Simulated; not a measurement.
Data:

TiAl:
```cif
data_Al3Ti3
_chemical_formula_sum 'Al3 Ti3'
_space_group_name_H-M_alt 'R-3m :H'
_space_group_IT_number 166
_space_group_name_Hall '-R 3 2"'
_cell_length_a 2.88420
_cell_length_b 2.88420
_cell_length_c 14.00270
_cell_angle_alpha 90.000
_cell_angle_beta 90.000
_cell_angle_gamma 120.000
loop_
_atom_site_label
_atom_site_type_symbol
_atom_site_symmetry_multiplicity
_atom_site_Wyckoff_symbol
_atom_site_fract_x
_atom_site_fract_y
_atom_site_fract_z
_atom_site_occupancy
Al1 Al 3 a 0.00000 0.00000 0.00000 1
Ti1 Ti 3 b 0.00000 0.00000 0.50000 1
```
(The calculation used a cell of 2 atoms; values per cell refer to that cell.)

This is the PBE-relaxed structure.

**Question.** All from PBE in a plane-wave PAW code, unless another level is named. Estimate the density of states at the Fermi level.

**Answer.** 1.0 states/eV per atom (mean over ±0.08 eV).

**Question.** Predict the formation energy from the elements (no fitted shifts).

**Answer.** -0.18 eV/atom.

A made-up cell: these elements were put on the sites of a structure type; neither database checked (COD, Materials Project) lists it. It is not the phase usual at ambient conditions (space group No. 123). Symmetry was held in the PBE relaxation; whether a distortion lowers the energy is not shown. The run is not spin-polarised. The references are the lowest solids computed at this level, not always the standard phases.

Potentials: the later of the program's two PAW sets.
